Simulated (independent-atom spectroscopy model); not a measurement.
## Ion backscattering of K₂GeSe₃

Material: K₂GeSe₃, density 3.352 g/cm³ (from a DFT-relaxed cell). Calculated for a thin film: kinematic factor at the mean atomic weight, Rutherford cross section in the laboratory frame with L'Ecuyer screening, area = atoms × cross section. Energy loss, isotope splitting and nuclear resonances are left out, resolution is ideal, and atoms about as light as the ion give no peak.

Conditions: 2 MeV ⁴He ions, scattering angle 120°.

```
energy (keV)  assignment  relative intensity  kinematic factor  cross section (b/sr)
        1469           K                20.7            0.7347                 0.820
        1695          Ge                29.5            0.8475                  2.34
        1718          Se               100.0            0.8588                  2.64
```
